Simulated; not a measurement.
Ra (hcp)

Computed with an electronic-structure code (plane waves, PAW, 600 eV cutoff): r²SCAN, scalar-relativistic, no spin polarisation, Γ-centred 10×10×6 mesh, 0.05 eV Gaussian smearing; PAW files: the program's generated set soft_2.

```
Ra
1.0
     4.70283    0.00000    0.00000
    -2.35142    4.07277    0.00000
     0.00000    0.00000    7.70068
Ra
2
Cartesian
  0.0000 2.7152 5.7755
  2.3514 1.3576 1.9252
```

The cell is relaxed to zero pressure at this level.

Path: Γ–M–K–Γ–A–L–H–A | L–M | H–K, with Γ = (0.000, 0.000, 0.000), M = (0.500, 0.000, 0.000), K = (0.333, 0.333, 0.000), A = (0.000, 0.000, 0.500), L = (0.500, 0.000, 0.500), H = (0.333, 0.333, 0.500) in reciprocal vectors of the calculation's cell.

Task: Is it a metal or an insulator, and if it has a gap, where are the band edges on this path?

Result: A metal: bands cross the Fermi level.

Bands as a text map, energy in eV from the Fermi level (dashes), each leg drawn with the same width:
```
  2.86 | ***              ***           *******           **        *      
  2.57 |****              ** ****      *       ***** **     *      **      
  2.29 |******   ******    ***   *** **             *  **    **      ******
  2.00 |* *   ***      * *** *********                  **     ****        
  1.71 | * ***   **     **  *    *    **               *     **            
  1.43 |  * * *************       **    *****        **   **** ****      **
  1.14 |   *               *       ****      **     *   **            ***  
  0.86 |*** *             * *******    *      ******  **           ***     
  0.57 |   * ******     ** *            ******  *  ***    *********        
  0.29 |    *      ********                      **           *    ********
  0.00 |-----************------------------------**------------************
 -0.29 |    ******* *  *  *                     *  *             **        
 -0.57 |   *      **       *                  **    *        ****          
 -0.86 |  *    ***                        ****            ***   ***        
 -1.14 |**    *         *   ****         *           *       ***           
 -1.43 |                        **      *             *                    
 -1.71 |     *           *        *    *                                   
 -2.00 |    *                      *  *                *                   
 -2.29 |                  *         **                  **                 
 -2.57 |   *                       *                                       
 -2.86 |  *                *     **                                        
 -3.14 | *                  * ***                                          
 -3.43 |*                    *                                             
 -3.71 |                                                                   
 -4.00 |                                                                   
 -4.29 |                                                                   
 -4.57 |                                                                   
 -4.86 |                                                                   
        Γ      M      K      Γ      A      L      H      AL       MH      K
```

No spin–orbit coupling, a notable omission for heavy elements.

The r2SCAN single point behind this (2 atoms in its input) took 99 s of wall time on 2 threads (processor not recorded). The program was a development build.
